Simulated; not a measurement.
This cell of Mg$_{3}$Sb$_{2}$ (A-La2O3 type, space group P-3m1) is off equilibrium:

```yaml
crystal:
  lattice:
    - [4.55082, 0.00000, 0.00000]
    - [-2.27541, 3.94112, 0.00000]
    - [0.00000, 0.00000, 7.18056]
  atoms:
    - { symbol: Sb, position: [0.21733, 0.58174, 0.22416] }
    - { symbol: Sb, position: [0.66667, 0.33333, 0.77584] }
    - { symbol: Mg, position: [0.00000, 0.00000, 0.00000] }
    - { symbol: Mg, position: [0.33333, 0.66667, 0.63261] }
    - { symbol: Mg, position: [0.66667, 0.33333, 0.36739] }
```

These are PBEsol (plane waves to 420 eV, PAW, scalar-relativistic) values and carry that method's errors. k mesh 10×10×6 (Γ-centred), Fermi-Dirac smearing 0.05 eV. The energy includes the smearing's −TS. Stress and pressure are positive under compression. As the smearing reaches across the gap at some points, energies and forces of such displacements shift with the k mesh and the smearing. Mg3Sb2 was relaxed with its symmetry unable to fall. Spin-orbit coupling is left out, though Sb is heavy.

**Question.** Predict the force on every atom, in eV/Å.

**Answer.** 
| atom | Fx | Fy | Fz |
|---|---|---|---|
| Sb1 | 2.545 | 1.780 | -0.682 |
| Sb2 | -0.100 | -0.085 | -0.010 |
| Mg3 | 0.041 | -0.267 | -0.195 |
| Mg4 | -0.080 | -0.103 | -0.024 |
| Mg5 | -2.406 | -1.325 | 0.911 |

**Question.** What is the stress tensor (GPa)?

**Answer.** 
```
    4.7      2.8     -3.5
    2.8      0.5     -1.6
   -3.5     -1.6      1.5
```
The pressure, a third of the trace, is 2.2 GPa.

**Question.** In it atom 1 sits (-0.335, -0.335, 0.000) Å away from its relaxed site. What is its energy relative to the relaxed cell?

**Answer.** 618 meV/cell.

(A displaced cell: forces are minus the slopes of the energy, force constants its curvatures, and phonons follow from these.)
